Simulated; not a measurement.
TiS$_{2}$:
```cif
data_S2Ti
_chemical_formula_sum 'Ti1 S2'
_space_group_name_H-M_alt 'P-3m1'
_space_group_IT_number 164
_space_group_name_Hall '-P 3 2"'
_cell_length_a 3.42682
_cell_length_b 3.42682
_cell_length_c 5.96474
_cell_angle_alpha 90.000
_cell_angle_beta 90.000
_cell_angle_gamma 120.000
loop_
_atom_site_label
_atom_site_type_symbol
_atom_site_symmetry_multiplicity
_atom_site_Wyckoff_symbol
_atom_site_fract_x
_atom_site_fract_y
_atom_site_fract_z
_atom_site_occupancy
Ti1 Ti 1 a 0.00000 0.00000 0.00000 1
S1 S 2 d 0.33333 0.66667 0.23492 1
```

Relaxed with r²SCAN.

Q: Which orbitals make up the states near the band edges in plane-wave PAW r²SCAN?

A: Top 1 eV of the valence band: S 3p 86 %, Ti 3d 12 %. Bottom 1 eV of the conduction band: Ti 3d 81 %, S 3p 15 %. Projections are on Löwdin-orthogonalised atomic valence shells; empty p or d shells of many metals are not among them.

Q: Tabulate the density of states.

A: States/eV per cell of 3 atoms, in 0.25 eV bins, energy from the valence-band maximum.

```tsv
E (eV)	total	S 3p	Ti 3d	S 3s
-7.85	0.00	0.00	0.00	0.00
-7.60	0.00	0.00	0.00	0.00
-7.35	0.00	0.00	0.00	0.00
-7.10	0.00	0.00	0.00	0.00
-6.85	0.00	0.00	0.00	0.00
-6.60	0.00	0.00	0.00	0.00
-6.35	0.00	0.00	0.00	0.00
-6.10	0.00	0.00	0.00	0.00
-5.85	0.00	0.00	0.00	0.00
-5.60	0.00	0.00	0.00	0.00
-5.35	0.42	0.29	0.07	0.00
-5.10	1.13	0.80	0.19	0.02
-4.85	1.53	1.10	0.26	0.04
-4.60	2.34	1.72	0.42	0.05
-4.35	4.32	3.39	0.71	0.08
-4.10	2.88	2.24	0.43	0.08
-3.85	1.82	1.33	0.29	0.09
-3.60	1.86	1.26	0.45	0.07
-3.35	1.92	1.37	0.45	0.02
-3.10	3.68	2.46	1.07	0.05
-2.85	7.79	5.04	2.52	0.11
-2.60	2.08	1.48	0.49	0.07
-2.35	2.23	1.70	0.40	0.07
-2.10	2.25	1.83	0.31	0.05
-1.85	2.63	2.20	0.32	0.05
-1.60	3.06	2.61	0.34	0.05
-1.35	2.12	1.79	0.26	0.03
-1.10	1.58	1.34	0.20	0.02
-0.85	1.03	0.87	0.13	0.01
-0.60	0.80	0.68	0.10	0.01
-0.35	0.46	0.41	0.05	0.00
-0.10	0.07	0.06	0.00	0.00
0.15	0.01	0.00	0.01	0.00
0.40	0.84	0.13	0.67	0.02
0.65	2.05	0.31	1.65	0.03
0.90	3.49	0.48	2.88	0.03
1.15	1.99	0.32	1.62	0.00
1.40	1.41	0.34	1.04	0.00
1.65	6.14	0.91	5.14	0.01
1.90	5.20	0.75	4.32	0.01
2.15	2.86	0.45	2.33	0.01
2.40	0.00	0.00	0.00	0.00
2.65	0.00	0.00	0.00	0.00
2.90	0.53	0.16	0.32	0.02
3.15	3.54	1.16	2.07	0.13
3.40	3.49	1.31	1.93	0.09
3.65	3.87	1.56	2.08	0.10
3.90	3.33	1.14	1.86	0.19
4.15	1.15	0.37	0.65	0.08
4.40	0.09	0.03	0.05	0.01
4.65	0.00	0.00	0.00	0.00
4.90	0.00	0.00	0.00	0.00
```

Symmetry was held in the r²SCAN relaxation. No spin polarisation was allowed. A crystal of weakly bound layers computed without a dispersion correction: the cell and the soft elastic constants depend strongly on that.

Potentials: the earlier of the program's two PAW sets.
